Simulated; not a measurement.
NiSb₂:
```xyz
6
Lattice="6.4011 0.0000 0.0000 0.0000 6.4011 0.0000 0.0000 0.0000 26.0000" Properties=species:S:1:pos:R:3 pbc="T T F"
Ni     0.0000     0.0000    13.0000
Ni     3.2006     3.2006    13.0000
Sb     0.9662     4.1667    13.0000
Sb     5.4350     2.2344    13.0000
Sb     4.1667     5.4350    13.0000
Sb     2.2344     0.9662    13.0000
```
The layer is periodic in x and y and isolated along z.

Relaxed with r²SCAN+D4. Special points in fractions of this cell's reciprocal vectors: M (0.500, 0.500, 0.000); Γ (0.000, 0.000, 0.000); X (0.000, 0.500, 0.000).

List the band energies nearest the Fermi level at these points for the unnamed program at the r²SCAN+D4 level (PAW).

In eV from the Fermi level; about four levels below and three above (degenerate sets whole), none deeper than 8.9 eV; points with the same levels are listed once.

```json
[
 {"k": "M", "below": "-0.19 -0.19 -0.01 -0.01", "above": "0.58 0.58 3.97 3.97"},
 {"k": "Γ", "below": "-1.38 -1.38 -0.99 -0.96 -0.06", "above": "0.28 1.50 1.50"},
 {"k": "X", "below": "-0.85 -0.85 -0.71 -0.71", "above": "1.27 1.27 2.82 2.82"}
]
```

Space group P4/mbm (planar pentagonal (Cairo)-type). The layer was typed in or built on a layer type; whether it exists free-standing was not checked. It is flat by the symmetry kept. The cell was relaxed with r²SCAN+D4 under the symmetry of its start; its stability against distortions is not shown here. No spin polarisation was allowed. Scalar-relativistic: spin–orbit coupling is off unless named, which matters more the heavier the elements.

Potentials: the later of the program's two PAW sets.
